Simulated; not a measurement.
PtSb$_{2}$:
```
PtSb2
1.0
    6.72010     0.00000     0.00000
    0.00000     6.72010     0.00000
    0.00000     0.00000    26.00000
Pt Sb
2 4
Direct
  0.00000   0.00000   0.50000
  0.50000   0.50000   0.50000
  0.14328   0.64328   0.50000
  0.85672   0.35672   0.50000
  0.64328   0.85672   0.50000
  0.35672   0.14328   0.50000
```
The layer is periodic in x and y and isolated along z.

Relaxed with PBE. Special points in fractions of this cell's reciprocal vectors: M (0.500, 0.500, 0.000); Γ (0.000, 0.000, 0.000); X (0.000, 0.500, 0.000).

List the band energies nearest the Fermi level at these points for PBE in a plane-wave PAW code.

In eV from the Fermi level; about four levels below and three above (degenerate sets whole), none deeper than 8.9 eV; points with the same levels are listed once.

```
k                    below                above
-  -----------------------  -------------------
M  -0.62 -0.62 -0.11 -0.11  0.01 0.01 0.29 0.29
Γ  -2.27 -1.79 -1.76 -0.44       0.86 1.73 1.73
X  -1.10 -1.10 -0.82 -0.82  1.15 1.15 2.64 2.64
```

Space group P4/mbm (planar pentagonal (Cairo)-type). The layer was typed in or built on a layer type; whether it exists free-standing was not checked. It is flat by the symmetry kept. The cell was relaxed with PBE under the symmetry of its start; its stability against distortions is not shown here. The run is not spin-polarised. Spin–orbit coupling is left out wherever it is not named.

Potentials: the later of the program's two PAW sets.
